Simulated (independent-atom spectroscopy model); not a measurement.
X-ray reflectivity of HfN / Si

Calculated: specular X-ray reflectivity by Parratt recursion with Névot-Croce roughness and Henke factors; no beam divergence or background; θ is the grazing angle of incidence, not 2θ. Photon energy 8047.8 eV; layers from the top.

| layer | density (g/cm³) | thickness (nm) | roughness of its top (nm) |
| --- | --- | --- | --- |
| HfN | 12.16 | 36.3 | 0.32 |
| Si | 2.33 | substrate | 0.94 |

```
θ (°)  log₁₀ R
 0.08    -0.01
 0.11    -0.02
 0.14    -0.02
 0.17    -0.03
  0.2    -0.03
 0.23    -0.04
 0.26    -0.05
 0.29    -0.06
 0.32    -0.07
 0.35    -0.08
 0.38    -0.11
 0.41    -0.16
 0.44    -0.32
 0.47    -0.60
  0.5    -1.05
 0.53    -0.96
 0.56    -1.38
 0.59    -1.41
 0.62    -1.35
 0.65    -1.92
 0.68    -1.72
 0.71    -1.66
 0.74    -2.17
 0.77    -2.11
  0.8    -1.91
 0.83    -2.23
 0.86    -2.54
 0.89    -2.21
 0.92    -2.29
 0.95    -2.73
 0.98    -2.62
 1.01    -2.45
 1.04    -2.67
 1.07    -2.99
  1.1    -2.76
 1.13    -2.71
 1.16    -3.00
 1.19    -3.14
 1.22    -2.94
 1.25    -2.98
 1.28    -3.25
 1.31    -3.27
 1.34    -3.13
 1.37    -3.22
  1.4    -3.44
 1.43    -3.42
 1.46    -3.33
 1.49    -3.44
 1.52    -3.61
 1.55    -3.57
```

The reflectivity stays below one half from 0.44° on. Away from its ends the grid shows 11 minima deeper than 0.02 in log₁₀ R, and log₁₀ R is -3.6 at 1.55°.
